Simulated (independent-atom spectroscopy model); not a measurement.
Simulated microprobe data: single-scattering Monte Carlo (8000 tracks, Dirac elastic cross sections, Joy-Luo stopping), k-ratios against notional pure-element standards, absorption on the way out, no fluorescence or Coster-Kronig feeding. H to Be give no line.

Q: At 15 keV and take-off angle 40° a compound of density 7.419 g/cm³ gives the k-ratios Hg Mα 0.640, Se Lα 0.159, Cl Kα 0.0729. It holds only these elements. What is its simplest formula?

A: The composition follows by iterating the matrix correction: Hg₃Se₂Cl₂, with mass fractions Hg 72.5 %, Se 19.0 %, Cl 8.5 %. The matrix corrections, mass fraction over k-ratio, are Hg 1.13, Se 1.20, Cl 1.17; the escaping fractions of the generated X-rays are Hg 0.73, Se 0.58, Cl 0.63.

Run: 0.60 s of CPU time on 1 thread of Intel(R) Xeon(R) Processor @ 2.60GHz (shared host), peak memory 0.87 GiB. The time includes the standards where they had not yet been cached.
